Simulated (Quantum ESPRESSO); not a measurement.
```
CELL_PARAMETERS angstrom
      5.20974     0.00000     0.00000
     -2.60487     4.51177     0.00000
      0.00000     0.00000     8.91852
ATOMIC_POSITIONS crystal
  Ba 0.00000 0.00000 0.25000
  Ba 0.00000 0.00000 0.75000
  Al 0.66667 0.33333 0.55444
  Al 0.33333 0.66667 0.05444
  Al 0.66667 0.33333 0.94556
  Al 0.33333 0.66667 0.44556
  O  0.35536 0.00000 0.50000
  O  0.35536 0.35536 0.00000
  O  0.00000 0.35536 0.50000
  O  0.64464 0.00000 0.00000
  O  0.64464 0.64464 0.50000
  O  0.00000 0.64464 0.00000
  O  0.66667 0.33333 0.75000
  O  0.33333 0.66667 0.25000
```
The geometry is a computed Materials Project entry, not a measured one. It is BaAl2O4 in P6₃22; whether this form has been observed was not checked. Stability against distortions was not tested. Forces on the atoms reach 0.31 eV/Å at this level.

A lattice sum over point charges, one formal value an element (Ba +2, Al +3, O -2), with no Sternheimer factor, costs far less than a self-consistent run. Taken along the main axis of each site's self-consistent tensor, it gives:

```tsv
site	V along that axis, point charges (a.u.)
Ba (atoms 1, 2)	-0.020
Al (atoms 3, 4, 5, 6)	0.012
O1 (atoms 7, 8, 9, 10, 11, 12)	0.175
O2 (atoms 13, 14)	0.248
```

How do the values of the PAW reconstruction of the field gradient on a scalar-relativistic PBE ground state (a modified build of Quantum ESPRESSO, JTH datasets) compare?


| site | Vzz, PAW (a.u.) | PAW over point charges |
|---|---|---|
| Ba | -1.268 | 63 |
| Al | 0.076 | 6.5 |
| O1 | 0.264 | 1.5 |
| O2 | 0.238 | 1.0 |
  Cores are frozen. Against all-electron runs on small test molecules, this scheme's |Vzz| missed by −7 % on Al, −2 to +6 % on O. Ba had no test against all-electron runs. Spin–orbit coupling is left out, a limit on Ba.
